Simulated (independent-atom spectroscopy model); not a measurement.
# X-ray reflectivity of GaP / Rh / TiN / Al₂O₃

Calculated: specular X-ray reflectivity by Parratt recursion with Névot-Croce roughness and Henke factors; no beam divergence or background; θ is the grazing angle of incidence, not 2θ. Photon energy 6930.3 eV; layers from the top.

| layer | density (g/cm³) | thickness (nm) | roughness of its top (nm) |
| --- | --- | --- | --- |
| GaP | 3.83 | 5.36 | 0.61 |
| Rh | 11.29 | 47.9 | 0.45 |
| TiN | 4.54 | 3.61 | 0.77 |
| Al₂O₃ | 3.95 | substrate | 0.35 |

```
θ (°)  log₁₀ R
 0.07    -0.01
 0.09    -0.01
 0.11    -0.01
 0.13    -0.01
 0.15    -0.02
 0.17    -0.02
 0.19    -0.02
 0.21    -0.03
 0.23    -0.03
 0.25    -0.03
 0.27    -0.04
 0.29    -0.04
 0.31    -0.05
 0.33    -0.06
 0.35    -0.07
 0.37    -0.08
 0.39    -0.09
 0.41    -0.11
 0.43    -0.13
 0.45    -0.16
 0.47    -0.20
 0.49    -0.27
 0.51    -0.38
 0.53    -0.56
 0.55    -0.81
 0.57    -1.08
 0.59    -1.24
 0.61    -1.48
 0.63    -1.60
 0.65    -1.59
 0.67    -1.80
 0.69    -1.92
 0.71    -1.77
 0.73    -1.82
 0.75    -2.06
 0.77    -2.01
 0.79    -1.86
 0.81    -1.93
 0.83    -2.16
 0.85    -2.12
```

The reflectivity stays below one half from 0.51° on. Away from its ends the grid shows 3 minima deeper than 0.02 in log₁₀ R, and log₁₀ R is -2.1 at 0.85°.
